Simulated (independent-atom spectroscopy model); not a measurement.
## Rb₃ZnH₅: photoelectron survey

Material: Rb₃ZnH₅, density 3.039 g/cm³ (from a DFT-relaxed cell). Simulated without chemical shifts from Dirac-Slater cross sections, dipole angular factors and TPP-2M paths; analyser transmission is flat. The TPP-2M gap parameter is set to 0, which shortens the paths if the solid is an insulator. At this photon energy non-dipole terms are ignored and TPP-2M is extrapolated. Listed are full shells bound by more than 14 eV, with kinetic energy above 150 eV and area above 1 % of the strongest (a doublet is listed only if both partners pass the cuts on binding and kinetic energy, and then whole if its stronger partner passes 1 %); Auger lines and the 2s levels of N, O and F are left out, and shallow levels are bands in real solids.

Conditions: photon energy 5414.7 eV, 54.7° between source and analyser.

```tsv
binding energy (eV)	assignment	relative intensity
15.3	Rb 4p3/2	1.9
16.3	Rb 4p1/2	1.1
30.5	Rb 4s	2.3
88.6	Zn 3p3/2	2.1
91.4	Zn 3p1/2	1.1
112.0	Rb 3d5/2	2.9
113.0	Rb 3d3/2	2.0
139.8	Zn 3s	2.9
239.1	Rb 3p3/2	18.1
248.7	Rb 3p1/2	9.9
326.7	Rb 3s	16.5
1021.8	Zn 2p3/2	14.7
1044.9	Zn 2p1/2	7.9
1196.2	Zn 2s	16.2
1804.0	Rb 2p3/2	100.0
1864.0	Rb 2p1/2	54.1
2065.0	Rb 2s	68.2
```

No peak is listed for H: its lines are not excited, lie outside the range or fall under the cut.
